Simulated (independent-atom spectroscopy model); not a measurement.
Model calculation of the refractive index n = 1 − δ + i β from Henke atomic scattering factors, independent atoms; the tables cover 30 eV to 30 keV.

The intended calculation: Dy₂FeCo₃, density 9.95 g/cm³, photon energy 22162.9 eV.

Q: This was typed. What does the program do?

```yaml
formula: Dy2FeCo3
density: 9950   # g/cm3
photon_energy: 22162.9   # eV
```

A: It runs and returns δ = 3.615e-03, β = 1.248e-04. The density was typed in kg/m³, 1000 times too large, and δ and β scale with it. The sound input gives δ = 3.615e-06 and β = 1.248e-07.
